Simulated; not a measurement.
Calculated with an electronic-structure code: ThOs$_{2}$, settings compared

Run with:

```bash
dft run input.yaml --threads 1 --pin off --max-ram 2560MiB --backend cpu --events-out ev --progress --plain --runs-dir out
```

The input file (plane waves):

```yaml
crystal:
  lattice:
    - [0.0, 3.813932, 3.813932]
    - [3.813932, 0.0, 3.813932]
    - [3.813932, 3.813932, 0.0]
  atoms:
    - { symbol: Os, position: [0.625, 0.625, 0.625] }
    - { symbol: Os, position: [0.125, 0.625, 0.625] }
    - { symbol: Os, position: [0.625, 0.625, 0.125] }
    - { symbol: Os, position: [0.625, 0.125, 0.625] }
    - { symbol: Th, position: [0.0, 0.0, 0.0] }
    - { symbol: Th, position: [0.25, 0.25, 0.25] }
  symmetry: { tolerance: 0.0003 }
kpoints:
  mp_grid: { grid: [4, 4, 4], shift: [0, 0, 0] }
magnetization:
  spin_polarized: false
scf:
  occupations: { method: fermi_dirac }
hamiltonian:
  pseudopotentials: { kind: paw }
  xc: r2scan
basis:
  ecutwfc: 500
output:
  forces: true
  stress: true
  eigenvalues: true
```

Origin of the cell: a database entry, scaled a little.

The smearing width isn't typed, so it takes its default of 0.1 eV.

Output of this run (shortened):

```
SCF iter   1: F=—  HF=-72081.090630 eV  Δρ=1.96e-2  dr2=1.18e0  dr2_τ=1.64e-1
SCF iter   2: F=—  HF=-72081.147176 eV  Δρ=5.05e-3  dr2=5.88e-2  dr2_τ=3.89e-2
SCF iter   3: F=—  HF=-72081.154057 eV  Δρ=2.75e-3  dr2=1.54e-2  dr2_τ=6.22e-4
SCF iter   4: F=—  HF=-72081.153206 eV  Δρ=9.83e-4  dr2=1.74e-3  dr2_τ=1.27e-4
SCF iter   5: F=—  HF=-72081.153063 eV  Δρ=2.78e-4  dr2=2.67e-4  dr2_τ=1.82e-5
SCF iter   6: F=—  HF=-72081.153044 eV  Δρ=6.60e-5  dr2=1.32e-5  dr2_τ=1.60e-7
SCF iter   7: F=—  HF=-72081.153040 eV  Δρ=1.21e-5  dr2=3.19e-7  dr2_τ=6.93e-9
SCF iter   8: F=-72081.153040 eV  HF=-72081.153040 eV  Δρ=3.32e-6  dr2=2.90e-8  dr2_τ=1.46e-9
SCF 1 converged in 8 iterations: F = -72081.153040 eV  dr2 = 2.90e-8
SCF converged after 8 iterations
Free energy (F): -72081.153040 eV
Harris-Foulkes:  -72081.153040 eV  (|F-HF|=1.97e-8)
Internal energy: -72080.995664 eV  (E = F + TS)
E sigma→0 (E₀):  -72081.074352 eV
Entropy (-TS):   -0.157376 eV (-26.229 meV/atom)
Fermi energy:    22.012217 eV
--- Per-component energies (eV) ---
  E_band       = -387.345873
  E_kinetic    = 2715.812572
  E_local      = -5169.953509  (includes V_loc(G=0)·N_el)
  E_nonlocal   = 312.606282
  E_hartree    = 2133.806823
  E_xc         = -1760.769872
  E_vxc        = -1653.603669  (∫ρ·V_xc dr)
  E_paw        = -60308.472921  (= ΣΔE_a)
  E_vpaw       = -954.116277  (= ΣTr[D̂ρ^β])
  E_aug_tail   = -0.000592  (compensation charges beyond the density's cutoff)
  E_vtau       = 94.307639  (kinetic-family band-sum trace: ∫τ·v_τ [+ j·A + Jᵃ·Aᵃ] dr)
  E_ewald      = -10002.779994
  E_core_change = -1.244453  (= ΣΔE_core)
  E_smearing   = -0.157376  (= −TS)
  Σ components = -72081.153040   (vs F -72081.153040, Δ=0.00e0)
--- Forces (eV/Å), atoms counted from 1 ---
  atom   1  Os     0.000000    -0.000000    -0.000000
  atom   2  Os     0.000000    -0.000000     0.000000
  atom   3  Os     0.000000     0.000000     0.000000
  atom   4  Os     0.000000    -0.000000    -0.000000
  atom   5  Th     0.000000     0.000000     0.000000
  atom   6  Th     0.000000    -0.000000    -0.000000
  max |Σ_I F_I| component: 2.08e-17 eV/Å
--- Stress (GPa, compression-positive) ---
        5.951265       0.000000      -0.000000
       -0.000000       5.951265      -0.000000
       -0.000000      -0.000000       5.951265
  P = ⅓ Tr σ = 5.9513 GPa (59.513 kbar)
```

The same input was run again with these changes:

1. `scf.n_extra_bands` default → 8
2. `scf.occupations.method` fermi_dirac → methfessel_paxton; `scf.occupations.width` default → 0.3; `scf.eigensolver.kind` default → davidson; `basis.precision` default → f64
3. `kpoints.mp_grid.shift` [0, 0, 0] → [0.5, 0.5, 0.5]; `scf.initial_density.chi_scale` default → 0.1; `kpoints.mp_grid.grid` [4, 4, 4] → [5, 5, 5]
4. `scf.lower_state_search` default → "off"; `hamiltonian.hubbard` default → { sites: [{ species: Th, l: f, u_eff: 4.0 }], double_counting: fll }; `kpoints.mp_grid.grid` [4, 4, 4] → [3, 3, 3]

| run | end | SCF iterations | P (GPa) | max force component (eV/Å) | moment (μB) | ΔE(σ→0) (meV/atom) |
| --- | --- | --- | --- | --- | --- | --- |
| base | converged | 8 | 5.95 | 0.000 | – | 0 |
| 1 | converged | 8 | 5.95 | 0.000 | – | 0.00 |
| 2 | converged | 10 | 5.75 | 0.000 | – | 0.46 |
| 3 | converged | 10 | 6.17 | 0.016 | – | 2.77 |
| 4 | converged | 8 | 10.44 | 0.000 | – | – |

Energies are compared only where functional, datasets, charge and starting cell are the same.

Not properties of the system: run 2 (too coarse or loose: `scf.occupations.width` = 0.3), run 4 (too coarse or loose: `kpoints.mp_grid.grid` = [3, 3, 3]).

Caveats of the base run: no moments, though an odd count or open d shells may carry them; no spin-orbit coupling, though heavy elements are present; the k mesh is coarse if the cell is a metal.

Run 2: wide smearing.
Run 3: the k mesh keeps only part of the crystal's symmetry.

The base run took 6.7 s on 1 thread of Intel(R) Xeon(R) Platinum 8488C (Sapphire Rapids) (shared host), peak memory 0.74 GiB, from the program's own first density.
